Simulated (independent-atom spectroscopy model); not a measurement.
**Angle-resolved photoemission from 0.87 nm CuO on Si**

Calculated: angle-resolved photoelectron peak ratio of a uniform film on a substrate, with effective attenuation lengths from TPP-2M inelastic mean free paths (nominal band gaps) corrected for elastic scattering by the single-scattering albedo, Dirac-Hartree-Slater cross sections, magic-angle geometry in the dipole approximation. Angles are from the surface normal. Film CuO (6.05 g/cm³) on Si (2.33 g/cm³), photon energy 1253.6 eV, peaks Cu 2p3/2 (film) and Si 2s (substrate).

Attenuation lengths: 0.632 nm for the film peak in the film, 1.69 nm for the substrate peak in the film and 2.33 nm in the substrate.

The ratio is R = R∞·[1 − exp(−d/(L_f cos θ))]/exp(−d/(L_s cos θ)), with L_f and L_s the first two lengths and R∞ = 4.595 the ratio of the bulk signals, which holds the third.

```tsv
emission angle (°)	film/substrate ratio
0	5.75
10	5.83
20	6.11
30	6.63
40	7.51
45	8.16
50	9.03
55	10.3
```
